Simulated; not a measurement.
BaO:
Space group Fm-3m (No. 225); a = 5.5437 Å, b = 5.5437 Å, c = 5.5437 Å, α = 90.00°, β = 90.00°, γ = 90.00°

| atom | site | symmetry | x | y | z |
|---|---|---|---|---|---|
| Ba | 4a | m-3m | 0.0000 | 0.0000 | 0.0000 |
| O | 4b | m-3m | 0.5000 | 0.5000 | 0.5000 |
(The calculation used a cell of 2 atoms; values per cell refer to that cell.)

Relaxed with r²SCAN.

Q: Give the optical modes at the zone centre with their infrared and Raman activity from DFPT, r²SCAN in a plane-wave PAW code.

A: Transverse frequencies, without the LO–TO term; a row sums one degenerate level.

| ω (cm⁻¹) | degeneracy | IR ((D/Å)²/amu) | Raman (Å⁴/amu) | activity | symmetry |
|---|---|---|---|---|---|
| 103 | 3 | 35.49 | 0 | IR | T1u |

Q: How high does the top mode go among those that the LO–TO term moves?

A: 404 cm⁻¹ for q along x.

The cell was relaxed with r²SCAN under the symmetry of its start. Scalar-relativistic: spin–orbit coupling is off unless named, which matters more the heavier the elements.

Potentials: the earlier of the program's two PAW sets. The files were generated under PBE; for other functionals the program regenerates the frozen cores, and for LDA and PBEsol the local potential too.
